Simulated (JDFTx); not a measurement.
surface: HfH2(110), H outermost, slab composition Hf3H8
bulk: HfH2, I4/mmm, lattice of mp-27731 (not re-optimised)
slab: 11 atoms in 7 planes, 1x1, 7.0 Å between the outermost planes
in-plane cell: 3.254 × 3.254 Å, 10.50 Å²
cell height: 23.3 Å
sampling: 6×6×1 k mesh, Fermi smearing 0.01 Ha, no spin polarisation

Whether this polymorph is the ambient one wasn't checked. Neither spin polarisation nor a larger cell was tried.

Profiles through the double layer of this slab, charged, in linear PCM (GLSSA13), water, 1 M NaF; PBE, GBRV ultrasoft potentials, plane waves to 20/100 Ha, a modified build of JDFTx. z is the height above the outermost atoms, φ the plane-averaged electrostatic potential energy of an electron (zero in the bulk liquid), ρ_b the bound charge of solvent and ions, s the cavity shape function (0 in the solid, 1 in the liquid).

```
z (Å)  n (e/Å³)     s  φ (eV)  ρ_b (10⁻³ e/Å³)
-----  --------  ----  ------  ---------------
0.93     0.0292  0.00  -0.513            -7.77
1.39     0.0065  0.10  -0.052            -3.42
1.86     0.0015  0.81  -0.031             1.23
2.33     0.0003  1.00  -0.027             0.39
2.79     0.0001  1.00  -0.023             0.08
3.26     0.0000  1.00  -0.020             0.01
3.72     0.0000  1.00  -0.017             0.00
4.19     0.0000  1.00  -0.014            -0.01
4.66     0.0000  1.00  -0.012            -0.01
5.12     0.0000  1.00  -0.011            -0.01
5.59     0.0000  1.00  -0.009            -0.01
6.05     0.0000  1.00  -0.008             0.00
6.52     0.0000  1.00  -0.007             0.00
6.99     0.0000  1.00  -0.006             0.00
7.45     0.0000  1.00  -0.005             0.00
7.92     0.0000  1.00  -0.004             0.00
```

Is the electrode positively or negatively charged, and roughly by how much?

Positively: σ = 7.6 μC/cm² per face. The liquid's bound charge is of the opposite sign overall, and far from the surface φ decays with the screening length (3.0 Å).
